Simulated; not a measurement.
SnSe:
```
CELL_PARAMETERS angstrom
      0.00000     3.02831     3.02831
      3.02831     0.00000     3.02831
      3.02831     3.02831     0.00000
ATOMIC_POSITIONS crystal
  Sn 0.00000 0.00000 0.00000
  Se 0.50000 0.50000 0.50000
```

Relaxed with PBE. Special points in fractions of this cell's reciprocal vectors: Γ (0.000, 0.000, 0.000); X (0.500, 0.000, 0.500); U (0.625, 0.250, 0.625); K (0.375, 0.375, 0.750); L (0.500, 0.500, 0.500); W (0.500, 0.250, 0.750).

Q: List the band energies nearest the Fermi level at these points for PBE in a plane-wave PAW code.

A: In eV from the Fermi level; about four levels below and three above (degenerate sets whole), none deeper than 8.9 eV; points with the same levels are listed once.

| k | below | above |
|---|---|---|
| Γ | -5.32 -2.33 -2.33 -2.33 | 4.05 4.05 4.05 |
| X | -6.20 -5.53 -3.74 -3.74 | 2.90 5.05 5.05 |
| U | -7.14 -5.13 -3.28 -2.63 | 3.00 3.37 5.06 |
| L | -8.15 -2.09 -2.09 -0.18 | 0.32 1.07 1.07 |
| W | -7.05 -4.79 -4.79 -1.00 | 1.28 4.54 4.54 |

Space group Fm-3m (rock salt). A made-up cell: these elements were put on the sites of a structure type; the Crystallography Open Database files this formula in space group No. 225, but the cells were not matched. It is not the phase usual at ambient conditions (space group No. 62). Symmetry was held in the PBE relaxation; its stability against distortions is not shown here. The Fermi level of a semimetal is unsure by some 0.05 eV on such meshes. Spin–orbit coupling is left out wherever it is not named.

Potentials: the later of the program's two PAW sets.
